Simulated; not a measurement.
Input:

Input:
```yaml
crystal:
  lattice:
    - [7.5476259756, 0.0, 0.0]
    - [-3.7738129878, 6.5364358331, 0.0]
    - [0.0, 0.0, 4.3790920931]
  atoms:
    - { symbol: La, position: [0.6666666667, 0.3333333333, 0.75] }
    - { symbol: La, position: [0.3333333333, 0.6666666667, 0.25] }
    - { symbol: Cl, position: [0.6102995557, 0.6965165165, 0.75] }
    - { symbol: Cl, position: [0.3897004443, 0.3034834835, 0.25] }
    - { symbol: Cl, position: [0.9137830392, 0.6102995557, 0.25] }
    - { symbol: Cl, position: [0.0862169608, 0.3897004443, 0.75] }
    - { symbol: Cl, position: [0.3034834835, 0.9137830392, 0.75] }
    - { symbol: Cl, position: [0.6965165165, 0.0862169608, 0.25] }
kpoints:
  mp_grid: { grid: [5, 5, 6] }
  band_path:
    path:
      - [[0.0, 0.0, 0.0], [0.5, 0.0, 0.0], [0.3333333333, 0.3333333333, 0.0], [0.0, 0.0, 0.0], [0.0, 0.0, 0.5], [0.5, 0.0, 0.5], [0.3333333333, 0.3333333333, 0.5], [0.0, 0.0, 0.5]]  # Γ-M-K-Γ-A-L-H-A
      - [[0.5, 0.0, 0.5], [0.5, 0.0, 0.0]]  # L-M
      - [[0.3333333333, 0.3333333333, 0.5], [0.3333333333, 0.3333333333, 0.0]]  # H-K
      - [VBM, CBM]
    npoints: 12
hamiltonian:
  xc: r2scan
  pseudopotentials: { kind: paw }
scf:
  n_extra_bands: 16
  convergence: { dr2_threshold: 0.0000000001 }
  occupations: { method: fixed }
checkpoint: { write: static.run }
output:
  forces: true
  stress: true
  eigenvalues: true
  cutoff_correction: 700 eV
  dos:
    e_range: [-15.0, 12.0]
    de: 0.05
    nscf_kmesh: { grid: [7, 7, 10] }
    projected: { site_lists: { cell: [Cl, La] } }
```

Output (shortened):

```
La: projections on atomic orbitals take those of the free atom [Kr 4d10] 4f0 5s2 5p6 5d1 6s2, of charge +0.00 (hamiltonian.pseudopotentials.projection_atoms) …
Pseudopotential: La, paw, valence charge 11
Pseudopotential: Cl, paw, valence charge 7
Functional definition: r2SCAN
Crystal: 8 atoms, lattice volume = 216.041 Å³
Basis set: ecut = 500 eV, 5481 PW (Γ), exchange–correlation on 240×240×128 points (64 copies of the dense FFT grid, shifted against one another)
Bands: 48, of which v1, the nominal top of the filled ones, is band 32 counted from 1 (31 counted from 0)
Symmetry: 12 space group operations
Space group: P63/m (ITA 176), of the structure as read, at distance tolerance 6.0e-5 Å
k-points: 20 of 150
SCF iter   1: F=—  HF=-19052.734023 eV  |F-HF|=—  |Δ(HF+E_count)|=         —  Δρ=6.82e-3  dr2=1.28e-1  dr2_τ=2.75e-2  ethr=1.77e-3  ⟨swp⟩=3.3  Hψ=3079  notcnv=0  defer=88
preconditioner: auto → Resta (q_TF=auto, 2.228 Å⁻¹)
SCF iter   2: F=—  HF=-19052.818818 eV  |F-HF|=—  |Δ(HF+E_count)|=   8.48e-2  Δρ=3.40e-3  dr2=2.72e-2  dr2_τ=1.30e-3  ethr=1.99e-4  ⟨swp⟩=3.0  Hψ=2077  notcnv=0  defer=195
SCF iter   3: F=—  HF=-19052.815200 eV  |F-HF|=—  |Δ(HF+E_count)|=   3.62e-3  Δρ=6.78e-4  dr2=7.20e-4  dr2_τ=3.91e-5  ethr=4.25e-5  ⟨swp⟩=3.2  Hψ=1889  notcnv=0  defer=271
SCF iter   4: F=—  HF=-19052.815605 eV  |F-HF|=—  |Δ(HF+E_count)|=   4.05e-4  Δρ=1.70e-4  dr2=1.44e-4  dr2_τ=8.39e-6  ethr=1.12e-6  ⟨swp⟩=2.0  Hψ=1613  notcnv=0  defer=267
SCF iter   5: F=—  HF=-19052.815602 eV  |F-HF|=—  |Δ(HF+E_count)|=   3.72e-6  Δρ=6.07e-5  dr2=1.98e-5  dr2_τ=2.50e-7  ethr=2.25e-7  ⟨swp⟩=2.1  Hψ=1270  notcnv=0  defer=58
SCF iter   6: F=—  HF=-19052.815615 eV  |F-HF|=—  |Δ(HF+E_count)|=   1.29e-5  Δρ=1.97e-5  dr2=1.59e-6  dr2_τ=2.81e-8  ethr=3.10e-8  ⟨swp⟩=2.1  Hψ=1464  notcnv=0  defer=40
SCF iter   7: F=—  HF=-19052.815819 eV  |F-HF|=—  |Δ(HF+E_count)|=   2.04e-4  Δρ=5.70e-6  dr2=1.35e-7  dr2_τ=2.91e-9  ethr=2.49e-9  ⟨swp⟩=2.0  Hψ=1309  notcnv=0  defer=40
SCF iter   8: F=—  HF=-19052.815819 eV  |F-HF|=—  |Δ(HF+E_count)|=   1.23e-7  Δρ=9.04e-7  dr2=2.86e-9  dr2_τ=2.33e-10  ethr=2.12e-10  ⟨swp⟩=2.0  Hψ=1452  notcnv=0  defer=40
SCF iter   9: F=-19052.815819 eV  HF=-19052.815819 eV  |F-HF|=1.27e-10  |Δ(HF+E_count)|=   4.40e-9  Δρ=1.66e-7  dr2=8.08e-11  dr2_τ=4.12e-12  ethr=1.00e-12  ⟨swp⟩=12.4  Hψ=5444  notcnv=0
SCF 1 converged in 9 iterations: F = -19052.815819 eV  dr2 = 8.08e-11
NSCF: frozen V_eff on 32 k-points
NSCF: frozen V_eff on 32 k-points
NSCF: frozen V_eff on 32 k-points
NSCF: frozen V_eff on 32 k-points
NSCF: frozen V_eff on 32 k-points
NSCF: frozen V_eff on 17 k-points
NSCF: frozen V_eff on 10 k-points
NSCF: frozen V_eff on 8 k-points
NSCF: frozen V_eff on 124 k-points
NSCF: frozen V_eff on 54 k-points
SCF converged after 9 iterations
Free energy (F): -19052.815819 eV
Harris-Foulkes:  -19052.815819 eV  (|F-HF|=1.27e-10)
Internal energy: -19052.815819 eV  (E = F + TS)
E sigma→0 (E₀):  -19052.815819 eV
Estimated correction to a cutoff of 700 eV: -0.008564 eV
Fermi energy:    3.603203 eV
--- Per-component energies (eV) ---
  E_band       = -290.779237
  E_kinetic    = 1346.190465
  E_local      = -2515.285140  (includes V_loc(G=0)·N_el)
  E_nonlocal   = 358.530552
  E_hartree    = 845.359322
  E_xc         = -890.970203
  E_vxc        = -1130.155859  (∫ρ·V_xc dr)
  E_paw        = -14874.986227  (= ΣΔE_a)
  E_vpaw       = -98.601074  (= ΣTr[D̂ρ^β])
  E_aug_tail   = 0.000210  (compensation charges beyond the density's cutoff)
  E_vtau       = 57.823031  (kinetic-family band-sum trace: ∫τ·v_τ [+ j·A + Jᵃ·Aᵃ] dr)
  E_ewald      = -3320.973382
  E_core_change = -0.681416  (= ΣΔE_core)
  E_smearing   =  0.000000  (= −TS)
  E_closure    = 0.000000  (closes the sum)
  Σ components = -19052.815819   (vs F -19052.815819, Δ=0.00e0)
  [band-id]    e_kinetic+e_local+e_nonlocal+2·e_hartree+e_vxc+e_vpaw+e_augmentation_tail+e_vtau = -290.779170   (vs E_band -290.779237, Δ=6.74e-5)
--- Forces (eV/Å), atoms counted from 1 ---
  atom   1  La     0.00000000     0.00000000     0.00000000
  atom   2  La     0.00000000     0.00000000     0.00000000
  atom   3  Cl     0.00060059    -0.00083225     0.00000000
  atom   4  Cl    -0.00060059     0.00083225     0.00000000
  atom   5  Cl     0.00102104     0.00010400     0.00000000
  atom   6  Cl    -0.00102104    -0.00010400     0.00000000
  atom   7  Cl     0.00042045     0.00093625     0.00000000
  atom   8  Cl    -0.00042045    -0.00093625     0.00000000
  max |Σ_I F_I| component: 1.19e-18 eV/Å
--- Stress (GPa, compression-positive) ---
       -0.004200       0.000000       0.000000
        0.000000      -0.004200       0.000000
        0.000000       0.000000       0.005644
  P = ⅓ Tr σ = -0.0009 GPa (-0.009 kbar)
--- Band table (eV; the first three rows and the last of 20) ---
  k-point 0: bands = ["-28.1323", "-28.1191", "-11.9950", "-11.9950", "-11.5858", "-11.5858", "-11.3188", "-11.2703", "-10.6159", "-9.7848", "-9.6092", "-9.6092", "-9.2099", "-9.2099", "0.6799", "0.9211", "1.2917", "1.2917", "1.6547", "1.6547", "1.7269", …
  k-point 1: bands = ["-28.1279", "-28.1164", "-11.9206", "-11.9206", "-11.6277", "-11.5746", "-11.5453", "-11.5453", "-10.2044", "-9.6751", "-9.6751", "-9.5616", "-9.3095", "-9.3095", "0.7257", "1.1246", "1.2540", "1.2540", "1.2841", "1.2841", "1.8010", …
  k-point 2: bands = ["-28.1183", "-28.1117", "-12.0114", "-11.9594", "-11.7316", "-11.7316", "-11.4830", "-11.4830", "-9.7894", "-9.7894", "-9.6645", "-9.5476", "-9.5476", "-9.2934", "0.9158", "1.0210", "1.0210", "1.2260", "1.2260", "1.5549", "1.9979", …
  k-point 19: bands = ["-28.1114", "-28.1114", "-12.2099", "-12.2099", "-11.5491", "-11.5491", "-11.3898", "-11.3898", "-9.9660", "-9.9660", "-9.7552", "-9.7552", "-9.1688", "-9.1688", "0.6519", "0.6519", "1.0159", "1.0159", "1.4139", "1.4139", "2.0579", …
```

Cost: about 3 core-minutes (a rough figure) on shared cores.

Space group P6_3/m. The first step of the workflow began from a Materials Project structure, measured or hypothetical; the Crystallography Open Database copy checked does not list it. Whether it is the stable phase at ambient conditions was not checked. Symmetry was held in the r²SCAN relaxation; its stability against distortions is not shown here. Spin–orbit coupling is left out wherever it is not named.

Potentials: the later of the program's two PAW sets.

The program is a plane-wave DFT code.
